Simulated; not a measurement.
Input:

HgS:
Space group P6₃mc (No. 186); a = b = 4.1577 Å, c = 6.7777 Å, α = β = 90.00°, γ = 120.00°

```
atom  site  symmetry       x       y       z
----  ----  --------  ------  ------  ------
Hg      2b       3m.  0.6667  0.3333  0.4991
S       2b       3m.  0.3333  0.6667  0.3759
```

This is the PBEsol-relaxed structure.

Q: All from DFT-PBEsol with PAW potentials, unless another level is named. Estimate the electronic character.

A: no gap, with almost no states at the Fermi level (zero-gap or semimetallic).

Q: Predict the gap with spin–orbit coupling.

A: about 0.05 eV on the mesh and path.

Q: Give the formation energy from the elements (no fitted shifts).

A: -0.18 eV/atom.

Q: Give the HSE06 gap on the PBEsol cell.

A: 0.49 eV (a hybrid on a coarse mesh can open a false gap in a semimetal).

Space group P6_3mc (wurtzite). The first step of the workflow began from a Materials Project structure, measured or hypothetical; the Crystallography Open Database copy checked does not list it. COD files the formula under space group No. 152, 154, 166, 216, so this cell is another polymorph or a model. Whether it is the stable phase at ambient conditions was not checked. Symmetry was held in the PBEsol relaxation; its stability against distortions is not shown here. The references are the lowest solids computed at this level, not always the standard phases. Spin–orbit coupling is left out wherever it is not named.

Potentials: the later of the program's two PAW sets.
